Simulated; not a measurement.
Input file for the program:

Input:
```yaml
crystal:
  lattice:
    - [3.5498956765, 0.0, 0.0]
    - [-1.7749478383, 3.1053533704, 0.0]
    - [0.0, 0.0, 45.0]
  periodic: [true, true, false]
  atoms:
    - { symbol: P, position: [0.3333333333, 0.6666666667, 0.3935648826] }
    - { symbol: Si, position: [0.6666666667, 0.3333333333, 0.4155289318] }
    - { symbol: P, position: [0.6666666667, 0.3333333333, 0.4649368272] }
    - { symbol: Sc, position: [0.0, 0.0, 0.5] }
    - { symbol: P, position: [0.3333333333, 0.6666666667, 0.5350631728] }
    - { symbol: Si, position: [0.3333333333, 0.6666666667, 0.5844710682] }
    - { symbol: P, position: [0.6666666667, 0.3333333333, 0.6064351174] }
kpoints:
  mp_grid: { grid: [24, 24, 1] }
basis: { xc_grid: 2 }
hamiltonian:
  xc: pbe
  pseudopotentials: { kind: paw }
scf:
  occupations: { method: gaussian, width: 0.05 }
relax:
  f_tol: 0.005
  max_steps: 150
output:
  eigenvalues: true
  stress: true
  write_potential: true
  volumetric_format: []
```

Output (shortened):

```
WARN output.stress: scf.convergence.dr2_threshold = 2.5e-8 eV (the default of a walk held to its f_tol) is looser than the 7e-10 eV advised for a printed …
Relaxation: its limit of steps is 150 (relax.max_steps)
Pseudopotentials: kind: paw
Pseudopotential: P, paw, valence charge 5
Pseudopotential: Si, paw, valence charge 4
Pseudopotential: Sc, paw, valence charge 11
Functional definition: PBE
Crystal: 7 atoms, lattice volume = 496.066 Å³
Basis set: ecut = 420 eV, 9557 PW (Γ), exchange–correlation on 48×48×640 points (8 copies of the dense FFT grid, shifted against one another)
Bands: 27, of which v1, the nominal top of the filled ones, is band 20 counted from 1 (19 counted from 0)
Symmetry: 4 space group operations
Space group: C2/m (ITA 12), of the structure as read, at distance tolerance 7.9e-5 Å
k-points: 157 of 576
Initial wavefunctions: pseudopotential atomic-orbital guess
Eigensolver: davidson
Functional: x = pbe(κ = 0.804, μ = 0.2195149727645171), c = pbe(β = 0.06672455060314922)
all-band conjugate gradients solve this SCF's bands
SCF 1 converged in 7 iterations: F = -6432.814355 eV  dr2 = 1.08e-7
relax step   1: F+E_penalty+E_count = -6432.81435501 eV  Δ(F+E_penalty+E_count) = +0.000e0 eV  max|allowed force component| = 6.664e-2 eV/Å  Δτ_max = 0.0000 Å  (7 SCF iters, dr2 threshold 6.25e-7 eV, accepted)
density extrapolation: transplant  |δρ|_rms = 1.910e-2 e/Å³  SAD shift = 2.639e-3 e/Å³
Crystal: 7 atoms, lattice volume = 496.066 Å³
Initial density: handed on by an earlier stage of this run
Initial wavefunctions: those handed on with the density
SCF 2 converged in 8 iterations: F = -6432.815370 eV  dr2 = 2.54e-10
relax step   2: F+E_penalty+E_count = -6432.81537007 eV  Δ(F+E_penalty+E_count) = -1.015e-3 eV  max|allowed force component| = 3.314e-2 eV/Å  Δτ_max = 0.0213 Å  (8 SCF iters, dr2 threshold 2.78e-7 eV, accepted)
density extrapolation: transplant  |δρ|_rms = 1.905e-2 e/Å³  SAD shift = 7.581e-4 e/Å³
Crystal: 7 atoms, lattice volume = 496.066 Å³
SCF 3 converged in 6 iterations: F = -6432.815651 eV  dr2 = 1.28e-8
relax step   3: F+E_penalty+E_count = -6432.81565061 eV  Δ(F+E_penalty+E_count) = -2.805e-4 eV  max|allowed force component| = 7.710e-3 eV/Å  Δτ_max = 0.0055 Å  (6 SCF iters, accepted)
density extrapolation: transplant  |δρ|_rms = 1.905e-2 e/Å³  SAD shift = 1.946e-4 e/Å³
Crystal: 7 atoms, lattice volume = 496.066 Å³
SCF 4 converged in 5 iterations: F = -6432.815661 eV  dr2 = 5.31e-9
relax step   4: F+E_penalty+E_count = -6432.81566059 eV  Δ(F+E_penalty+E_count) = -9.983e-6 eV  max|allowed force component| = 4.408e-4 eV/Å  Δτ_max = 0.0017 Å  (5 SCF iters, accepted)
WARN: The output density's exchange-correlation potential varies sharply where the density is thin …
SCF converged after 5 iterations
Stability not checked: this state was not tested for a lower state beside it, because too few of the mixer's solves of this state at the end of the SCF gave a …
Free energy (F): -6432.815661 eV
Harris-Foulkes:  -6432.815661 eV  (|F-HF|=6.95e-9)
Internal energy: -6432.813393 eV  (E = F + TS)
E sigma→0 (E₀):  -6432.814527 eV
Entropy (-TS):   -0.002267 eV (-0.324 meV/atom)
Fermi energy:    -5.540596 eV
--- Per-component energies (eV) ---
  E_band       = -631.896209
  E_kinetic    = 624.620282
  E_local      = -96795.884291  (includes V_loc(G=0)·N_el)
  E_nonlocal   = 268.753726
  E_hartree    = 47944.033784
  E_xc         = -461.276386
  E_vxc        = -466.444513  (∫ρ·V_xc dr)
  E_paw        = -4258.320672  (= ΣΔE_a)
  E_vpaw       = -151.016612  (= ΣTr[D̂ρ^β])
  E_aug_tail   = 0.000035  (compensation charges beyond the density's cutoff)
  E_ewald      = 46245.260129
  E_smearing   = -0.002267  (= −TS)
  E_closure    =  0.000000  (closes the sum)
  Σ components = -6432.815661   (vs F -6432.815661, Δ=0.00e0)
--- Forces (eV/Å), atoms counted from 1 ---
  atom   1  P      0.00000000    -0.00024800     0.00004257
  atom   2  Si     0.00000000     0.00033132     0.00044075
  atom   3  P      0.00000000     0.00035625    -0.00035544
  atom   4  Sc     0.00000000     0.00000000     0.00000000
  atom   5  P      0.00000000    -0.00035625     0.00035544
  atom   6  Si     0.00000000    -0.00033132    -0.00044075
  atom   7  P      0.00000000     0.00024800    -0.00004257
  max |Σ_I F_I| component: 0.0 eV/Å
--- 2D stress c σ (N/m, compression-positive) ---
        1.569154       0.000000       0.000000
        0.000000       0.585383       0.000000
        0.000000       0.000000       0.000000
  P = ½ c Tr σ = 1.0773 N/m
  The stress holds the Pulay correction. Without it, at fixed plane waves: P = 1.0524 N/m
  The stress includes an estimate of the error left by incomplete SCF convergence (largest component -0.0004 N/m; it does not cover the PAW one-centre terms).
--- Band table (eV; the first three rows and the last of 157) ---
  k-point 0: bands = ["-54.1036", "-32.7543", "-32.7381", "-32.7357", "-18.5707", "-18.5424", "-16.3528", "-15.6535", "-11.5801", "-10.3739", "-7.8353", "-6.7431", "-6.6872", "-6.6573", "-6.6296", "-6.5974", "-6.0444", "-5.9772", "-4.1897", "-4.1854", …
  k-point 1: bands = ["-54.1034", "-32.7538", "-32.7409", "-32.7363", "-18.5485", "-18.5204", "-16.3338", "-15.6426", "-11.5637", "-10.3699", "-7.8214", "-6.9293", "-6.8827", "-6.6985", "-6.6478", "-6.6434", "-6.0799", "-5.9760", "-4.4457", "-4.1793", …
  k-point 2: bands = ["-54.1026", "-32.7521", "-32.7490", "-32.7381", "-18.4821", "-18.4545", "-16.2773", "-15.6104", "-11.5166", "-10.3610", "-7.7840", "-7.3940", "-7.3654", "-6.8148", "-6.7702", "-6.7066", "-6.1756", "-5.9711", "-4.8571", "-4.3179", …
  k-point 156: bands = ["-54.0884", "-32.8724", "-32.8054", "-32.7198", "-16.3962", "-16.3878", "-15.1116", "-15.0590", "-12.5325", "-12.4664", "-10.0518", "-9.9895", "-9.2257", "-9.1954", "-8.5755", "-8.0289", "-7.2477", "-6.9279", "-6.6887", "-6.5676", …
  band table: 27 of 27 bands, residual norms ≤ 1.0e-3 eV
--- Relaxed structure (4 steps of the walk, 4 accepted, 0 SCFs on fresh bases) ---
  F+E_penalty+E_count = -6432.81566059 eV   max|allowed force component| = 4.408e-4 eV/Å
  cell:  # Å, volume = 496.0656 Å³
    - [3.5498956765, 2.8578929767153885e-11, 0.0]
    - [-1.774947838275, 3.1053533703857106, 0.0]
    - [0.0, 0.0, 45.0]
  atoms:
    - { symbol: P, position: [0.3359252219171873, 0.6718504438343748, 0.39329262554914596] }
    - { symbol: Si, position: [0.6684956590658064, 0.3369913181316128, 0.4153904149779051] }
    - { symbol: P, position: [0.6676567407812475, 0.3353134815624949, 0.4647750255816105] }
    - { symbol: Sc, position: [0.0, 0.0, 0.5] }
    - { symbol: P, position: [0.3323432592187525, 0.6646865184375051, 0.5352249744183896] }
    - { symbol: Si, position: [0.3315043409341935, 0.663008681868387, 0.5846095850220949] }
    - { symbol: P, position: [0.6640747780828125, 0.3281495561656251, 0.6067073744508541] }
```

Cost: very roughly 14 core-minutes on shared cores.

This run is a variant of the relaxed cell: strain -1 % along x, +0 % along y, atoms relaxed.

The layer was typed in or built on a layer type; whether it exists free-standing was not checked. The strained cell keeps its size and symmetry.

Potentials: the later of the program's two PAW sets.

The program is a plane-wave DFT code.
